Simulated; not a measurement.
# Rb-85 NMR of the central transition in RbSb4F13

Cell: a COD entry, ions relaxed with PBE at fixed cell.

Space group I4/m (No. 87); a = 9.6350, c = 6.5630 Å.

```
site  Wyckoff  site symmetry       x       y       z
  Rb       2b          4/m..  0.0000  0.0000  0.5000
  Sb       8h            m..  0.2771  0.9937  0.0000
  F6       2a          4/m..  0.0000  0.0000  0.0000
  F7       8h            m..  0.3766  0.9386  0.5000
 F11      16i              1  0.1126  0.7918  0.7780
```

One atom of each set is listed; the run and its k-mesh use a cell of 18 atoms with edges of 7.56, 7.56, 7.56 Å.

Method: Kohn–Sham DFT, PBE, plane waves and PAW, scalar-relativistic, 420 eV cutoff, Γ-centred 5×5×5 k-points, Fermi–Dirac smearing 0.02 eV.

Rb-85 has I = 5/2 and Q = 276.0 mb (Pyykkö 2018); at 16.4 T its Larmor frequency is ν₀ = 67.7 MHz. Only the quadrupole interaction is simulated: positions count from each site's isotropic chemical shift, and J coupling is left out, as are shift anisotropy and dipolar coupling, which fast spinning averages.

(1) Give C_Q, η, the quadrupolar product P_Q = |C_Q|(1 + η²/3)^½, the second-order isotropic shift and the breadth of the pattern (fast magic-angle spinning) for each Rb site.

## Answers

(1) 

```json
{"site": "Rb", "first shell": "14 F at 2.92–3.68 Å", "C_Q (MHz)": "-14.6", "η": "0.00", "P_Q (MHz)": "14.6", "δ_QIS (ppm)": "-280", "breadth (kHz)": "40.7"}
```

δ_QIS = −(ν_Q²/30ν₀²)[I(I+1) − 3/4](1 + η²/3) × 10⁶ ppm with ν_Q = 3|C_Q|/[2I(2I−1)]; it falls as 1/B₀² in ppm, and the breadth as 1/B₀ in kHz.

The broadest static pattern spans 99 kHz. The table holds for spinning faster than that; slower spinning leaves sidebands.

An axis of threefold or higher order runs through Rb, so V_zz lies along it and η is zero.

Without spin–orbit coupling (the program notes it for Rb) the gradients can shift by some per cent, and by up to a factor of two, as the program warns. The database positions were far from equilibrium, so the relaxed structure may not be the compound's real one.

The run behind this (18 atoms in its input) took 1.9 min of wall time on one thread of Intel Xeon 6975P-C (Granite Rapids), with a peak memory of 0.93 GiB. Command: `dft run input.yaml --threads 1 --pin off --max-ram 3072MiB --backend cpu --events-out ev --progress --plain --runs-dir out`. The host was shared, and the program was a development build.
